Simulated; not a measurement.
**Question.** Each is relaxed and computed with plane-wave PAW r²SCAN. Which is the only one with a gap?
A) NbSiAs, P4/nmm (Nb on 2c, Si on 2a, As on 2c)
B) Te3As2, C2/m (Pearson symbol mS20)
C) Ba3Cd2As4, C2/m (Pearson symbol mS18)
D) TaAs, I4_1md (Ta on 4a, As on 4a)

**Answer.** B, Te3As2, C2/m (Pearson symbol mS20). Te3As2: gap 0.53 eV (indirect); Ba3Cd2As4: metal; TaAs: metal; NbSiAs: metal. Standing as an ambient phase not checked: Te3As2, C2/m (Pearson symbol mS20); Ba3Cd2As4, C2/m (Pearson symbol mS18); NbSiAs, P4/nmm (Nb on 2c, Si on 2a, As on 2c). Weakly bound layers, chains or molecules computed without a dispersion correction, so cells and soft constants are ill determined: Te3As2, C2/m (Pearson symbol mS20). All cells were relaxed under the symmetry of their starts (and spin orders); stability against distortions was not tested throughout. Rows with no word on spin ran without spin polarisation. Scalar-relativistic: spin–orbit coupling is off unless named, which matters more the heavier the elements.

Potentials: the later of the program's two PAW sets.
